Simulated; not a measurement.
## TiPt5: balancing the decomposition

All numbers below come from an electronic-structure code, DFT PBE, scalar-relativistic, plane waves, PAW. All cells share a 420 eV cutoff and Γ-centred k meshes spaced at most about 0.3 Å⁻¹ (about 0.25 or finer for metals, 2π included). No spin polarisation.

Energies over the elements count from the elements' standard structures at the same level, with no fitted energy shifts.

All energies are static (0 K, no zero-point motion). These runs have no spin–orbit coupling, which can matter for Pt.

A trial structure of TiPt5 (reached from: ZrCu5 type (F-43m); relaxed: space group F-43m (No. 216), a = 7.358 Å) has a formation energy of -0.270 eV/atom. At its composition the lowest mixture among the elements and 5 reference phases computed alike (others may be missing) consists of these:

```
         phase             source  ΔE_f (eV/atom)
 TiPt3 (P-3m1)                COD          -0.859
TiPt8 (I4/mmm)  Materials Project          -0.449
```

Question: Write the balanced decomposition and find its energy per atom, per formula unit and per mole of formula units.

Answer: Balancing Ti and Pt gives 5 TiPt5 → 3 TiPt3 + 2 TiPt8. The left side holds 30 atoms, and the products take 12/30 (TiPt3) and 18/30 (TiPt8) of them. The mixture therefore lies at 12/30 × (-0.859) + 18/30 × (-0.449) = -0.613 eV/atom. The reaction energy is -0.613 − (-0.270) = -0.343 eV/atom. Times 6 atoms that is -2.058 eV per TiPt5, and times 96.485 it is -199 kJ per mole of TiPt5. Decomposition is downhill, so the trial structure is unstable against this mixture.
